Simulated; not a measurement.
Sc₂CTe₂:
```yaml
crystal:
  lattice:
    - [3.42042, 0.00000, 0.00000]
    - [-1.71021, 2.96217, 0.00000]
    - [0.00000, 0.00000, 40.00000]
  atoms:
    - { symbol: Te, position: [0.33333, 0.66667, 0.41170] }
    - { symbol: Sc, position: [0.66667, 0.33333, 0.46970] }
    - { symbol: C, position: [0.00000, 0.00000, 0.50000] }
    - { symbol: Sc, position: [0.33333, 0.66667, 0.53030] }
    - { symbol: Te, position: [0.66667, 0.33333, 0.58830] }
```
Free-standing layer in the xy plane with vacuum along z and no interaction between images.

Relaxed with PBE.

Problem. All from the unnamed program at the PBE level (PAW), unless another level is named. Give the electronic character.

Solution. metallic.

Problem. Predict the gap with spin–orbit coupling.

Solution. none.

Problem. Give the work function.

Solution. 4.72 eV.

Space group P-3m1 (M2XT2 MXene (fcc sites)-type). The layer was typed in or built on a layer type; whether it exists free-standing was not checked. The cell was relaxed with PBE under the symmetry of its start; whether a distortion lowers the energy is not shown. No spin polarisation was allowed. Scalar-relativistic: spin–orbit coupling is off unless named, which matters more the heavier the elements.

Potentials: the later of the program's two PAW sets.
